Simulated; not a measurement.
An input:

Input:
```yaml
crystal:
  lattice:
    - [3.8977215949, 0.0, 0.0]
    - [0.0, 3.8977215949, 0.0]
    - [0.0, 0.0, 3.8977215949]
  atoms:
    - { symbol: Tl, position: [0.0, 0.0, 0.0] }
    - { symbol: Cl, position: [0.5, 0.5, 0.5] }
kpoints:
  mp_grid: { grid: [7, 7, 7] }
basis: { xc_grid: 2 }
hamiltonian:
  xc: pbe
  pseudopotentials: { kind: paw }
scf:
  occupations: { method: gaussian, width: 0.01 }
relax:
  f_tol: 0.01
  max_steps: 60
  cell: { stress_tol: 0.008 }
output: { eigenvalues: true }
```

### Question
How many symmetry operations and irreducible k-points will the run report?

### Answer
48 operations, 20 of 343 k-points.

### Question
With a cutoff of 420 eV, how many plane waves at Γ?

### Answer
1189.

It took very roughly 6 core-seconds on shared server cores.

Space group Pm-3m (CsCl type). Symmetry was held in the PBE relaxation. Spin–orbit coupling is left out wherever it is not named.

Potentials: the later of the program's two PAW sets.

The program is a plane-wave DFT code.
